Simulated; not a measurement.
Relaxed NbN (rock salt):

```
CELL_PARAMETERS angstrom
      0.00000     4.42125     4.42125
      2.21063     2.21063     4.42125
      2.21063     2.21063     0.00000
ATOMIC_POSITIONS crystal
  N  0.00000 0.00000 0.00000
  N  0.50000 0.00000 0.00000
  Nb 0.00000 0.50000 0.50000
  Nb 0.50000 0.50000 0.50000
```

A phonon eigenvector at X = (0.5, 0.5, 0.0) is frozen into this cell: atom i moves by Q times the vector below, so Q is the largest atomic displacement, in Å. The cell is held. It is one choice among 2 degenerate patterns. (q is in reciprocal vectors of the primitive cell; the cell shown is doubled to hold the pattern.)

```csv
atom,x,y,z
N1,0.000,-0.955,0.000
N2,0.000,0.955,0.000
Nb3,0.000,1.000,0.000
Nb4,0.000,-1.000,0.000
```

Method: PBE (plane waves to 420 eV, PAW, scalar-relativistic). k mesh 18×18×18 (Γ-centred), Fermi-Dirac smearing 0.05 eV. Energies are smeared free energies. Stress and pressure are positive under compression. With partly filled bands, energies and forces of such displacements shift with the k mesh and the smearing. NbN is run without spin polarisation. NbN was relaxed with its symmetry unable to fall. This is a high-temperature form of NbN. ΔE is measured from the undisplaced structure.

```tsv
Q (Å)	ΔE (meV/cell)	−dE/dQ from forces (eV/Å)	P (GPa)
-0.275	387	5.952	1.6
-0.229	163	3.866	0.7
-0.183	29	2.027	0.2
-0.138	-28	0.555	0.0
-0.092	-30	-0.392	-0.1
-0.046	-8	-0.378	0.0
0.000	0	0.000	0.0
0.046	-8	0.378	0.0
0.092	-30	0.392	-0.1
0.138	-28	-0.555	0.0
0.183	29	-2.027	0.2
0.229	163	-3.866	0.7
0.275	387	-5.952	1.6
```

What the scan shows:

The energy at Q = 0.275 Å is 387 meV/cell and the position of the deepest minimum (fit) is 0.115 Å from zero. The depth of the well (fit) is 36 meV/cell, cell held fixed. Space group of the distorted cell: Cmcm (No. 63), lowered from Fm-3m. Symmetry of the curve: even: the same for both signs. Shape of the curve: a double well: the undisplaced structure is a maximum between two minima.

(A displaced cell: forces are minus the slopes of the energy, force constants its curvatures, and phonons follow from these.)
